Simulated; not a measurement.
A starting guess for CdTe:

```xyz
2
Lattice="0.0000 3.2050 3.2050 3.2050 0.0000 3.2050 3.2050 3.2050 0.0000" Properties=species:S:1:pos:R:3 pbc="T T T"
Cd     0.0000     0.0000     0.0000
Te     3.2050     3.2050     3.2050
```

Q: What pressure does PBE (plane waves, PAW) find here?

A: -4.5 GPa.

Q: Cell and atoms are relaxed under the start's symmetry. What changes?

A: The volume shrinks by 12.7 % and the energy changes by -67 meV/atom; space group Fm-3m. Structure at the end of this first relaxation, on a coarse k-mesh:
```xyz
2
Lattice="0.0000 3.0629 3.0629 3.0629 0.0000 3.0629 3.0629 3.0629 0.0000" Properties=species:S:1:pos:R:3 pbc="T T T"
Cd     0.0000     0.0000     0.0000
Te     3.0629     3.0629     3.0629
```

This is a known high-pressure phase of the composition, computed here at zero pressure and temperature. Symmetry was held in the PBE relaxation; its stability against distortions is not shown here. Spin–orbit coupling is left out wherever it is not named.

Potentials: the earlier of the program's two PAW sets.
